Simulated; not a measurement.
SnS in space group Pnma (No. 62; Sn on 4c, S on 4c), r²SCAN+D4 (plane waves, PAW). The conduction-band minimum lies on the Y–Γ line, 32 % of the way from Y, with 2 equivalent valleys. Second derivatives d²E/dk² of the lowest band at one valley (eV·Å²), along Cartesian directions:

```csv
direction,d²E/dk²
[100],14.75
[010],36.54
[001],31.28
[110],25.63
[101],23.01
[011],33.83
```

Q: Find the principal effective masses, the density-of-states mass and the conductivity mass.

A: Off-diagonal terms follow from H_xy = H[110] − (H_xx + H_yy)/2, and m*/mₑ = 7.620 eV·Å² over each eigenvalue: 0.21, 0.24, 0.52. One valley's DOS mass (m₁m₂m₃)^(1/3) = 0.30, conductivity mass 3/(Σ 1/mᵢ) = 0.28 mₑ.

Q: What effective density of states Nc follows at 300 K for parabolic valleys?

A: Nc = 2.509e19 × 2 × (0.30)^(3/2) ≈ 8.2e18 cm⁻³.

The r²SCAN+D4 relaxation kept the symmetry of its start; of distortions, only those at the zone centre were tested. Scalar-relativistic: spin–orbit coupling is off unless named, which matters more the heavier the elements.

Potentials: the earlier of the program's two PAW sets.

Edges and masses are those of Kohn–Sham bands, whose gap is no quasiparticle gap.
